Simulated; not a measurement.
Put Y3NbO in Pm-3m (No. 221): Y on 3c; Nb on 1b; O on 1a. The guess for Y3NbO was made by a generator: species swapped into a database cell of BaCeO3, with O on the Ba sites, Nb on the Ce sites and Y on the O sites.

All numbers below come from an electronic-structure code, DFT PBE, scalar-relativistic, plane waves, PAW. Cutoff 420 eV, Γ-centred mesh, Gaussian smearing, no spin polarisation.

Formation energies are uncorrected and refer to the elements' standard structures at the same level (O₂ as a molecule).

Question: Predict the relaxed structure.

Answer:

Space group Pm-3m (No. 221). a = 5.346 Å, b = 5.346 Å, c = 5.346 Å, α = 90.00°, β = 90.00°, γ = 90.00°
```tsv
atom	site	symmetry	x	y	z
Y	3c	4/mm.m	0.5000	0.5000	0.0000
Nb	1b	m-3m	0.5000	0.5000	0.5000
O	1a	m-3m	0.0000	0.0000	0.0000
```

It has the antiperovskite type. 

Question: And its energy and gap?

Answer: The energy over the elements is +0.77 eV/atom and the gap on the 8×8×8 mesh of the 5-atom cell is 0 eV (a metal). It can't be a ground state, since the elements alone are lower.

The last run used Gaussian smearing of 0.10 eV. Symmetry constrained the relaxation, so the result can be a saddle point. Another cell of Y3NbO relaxed alike, in Pm-3m, lies 1.74 eV/atom lower, so this cell isn't the stable form at this level.

Wall-clock times with 5 atoms in the input, where recorded: PBE single point (2 runs), 1.9 to 7.8 s each; PBE cell relaxation (3 runs), 21 to 31 s each. They ran on one thread of Arm Neoverse V2. This isn't a like-for-like benchmark. The hosts were shared with other jobs. The program was a development build.
